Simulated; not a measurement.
# MgSI: balancing the decomposition

The calculation used DFT PBE, scalar-relativistic, plane waves, PAW. All cells share a 420 eV cutoff and Γ-centred k meshes spaced at most about 0.3 Å⁻¹ (about 0.25 or finer for metals, 2π included). No spin polarisation.

The zero of energy is the elements' standard structures at the same level; no fitted shifts are applied.

All energies are static (0 K, no zero-point motion). Weakly bound directions are ill-defined at this level, which has no dispersion term (MgSI P4/mmm, MgI2 P-3m1). Spin–orbit coupling, which can matter for I, is left out. In MgSI P4/mmm an odd number of electrons in the primitive cell allows no gap without spin; a larger cell or a magnetic state could open one. The reference forms of I and S are held partly by dispersion forces, which this level lacks.

A trial structure of MgSI (reached from: YCoC type (P4/mmm); relaxed: space group P4/mmm (No. 123), a = 3.451 Å, c = 10.047 Å) has a formation energy of -0.650 eV/atom. At its composition the lowest mixture among the elements and 3 reference phases computed alike (others may be missing) consists of these:

| phase | source | ΔE_f (eV/atom) |
| --- | --- | --- |
| S (solid) | element | -0.001 |
| MgI2 (P-3m1) | Materials Project | -1.068 |
| MgS (Fm-3m) | textbook type | -1.444 |

The lowest database cell of S (-0.001) lies slightly below the reference, hence the non-zero entry.

Problem. Write the balanced decomposition and find its energy per atom, per formula unit and per mole of formula units.

Solution. Balancing Mg, S and I gives 2 MgSI → S + MgI2 + MgS. The left side holds 6 atoms, and the products take 1/6 (S), 3/6 (MgI2) and 2/6 (MgS) of them. The mixture therefore lies at 1/6 × (-0.001) + 3/6 × (-1.068) + 2/6 × (-1.444) = -1.016 eV/atom. The reaction energy is -1.016 − (-0.650) = -0.366 eV/atom. Times 3 atoms that is -1.098 eV per MgSI, and times 96.485 it is -106 kJ per mole of MgSI. Decomposition is downhill, so the trial structure is unstable against this mixture.
